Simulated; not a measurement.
Ru:
```
Ru
1.0
    2.54002     0.00000     0.00000
   -1.27001     2.19973     0.00000
    0.00000     0.00000    26.00000
Ru
1
Cartesian
  0.00000   0.00000  13.00000
```
The run is spin-polarised; directions of the spins, atom by atom: ↑.
The layer is periodic in x and y and isolated along z.

In-plane strain on the PBE-relaxed layer, atoms relaxed; the unnamed program at the PBE level (PAW). Strained cells keep their symmetry and size, so buckling under compression is not allowed; words on stability below refer to the unstrained layer.

```tsv
strain x / y (%)	ΔE (meV/atom)	tension xx (N/m)	tension yy (N/m)	work function (eV)
-4 / -4	…	…	…	…
-2 / -2	30.2	-4.68	-4.68	5.62
-1 / 0	2.0	-1.21	-0.85	5.60
0 / 0	0.0	0.00	0.00	5.58
1 / 0	1.7	0.99	0.76	5.56
2 / 2	…	…	…	…
4 / 4	88.3	5.63	5.63	5.43
```

Task: What belongs in the gaps?

Result: 
- 2 / 2, ΔE (meV/atom): 23.6
- 2 / 2, tension xx (N/m): 3.23
- 2 / 2, tension yy (N/m): 3.23
- 2 / 2, work function (eV): 5.52
- -4 / -4, ΔE (meV/atom): 134.3
- -4 / -4, tension xx (N/m): -10.99
- -4 / -4, tension yy (N/m): -10.99
- -4 / -4, work function (eV): 5.64

Space group P6/mmm (flat triangular-type). The layer was typed in or built on a layer type; whether it exists free-standing was not checked. It is flat by the symmetry kept. Symmetry was held in the PBE relaxation; its stability against distortions is not shown here. Spin order of the final state: ferromagnetic, chosen from 2 collinear starts compared on coarse meshes (ties went to the first, and starts can fall back to one state), not a proven ground state. Scalar-relativistic: spin–orbit coupling is off unless named, which matters more the heavier the elements.

Potentials: the later of the program's two PAW sets.
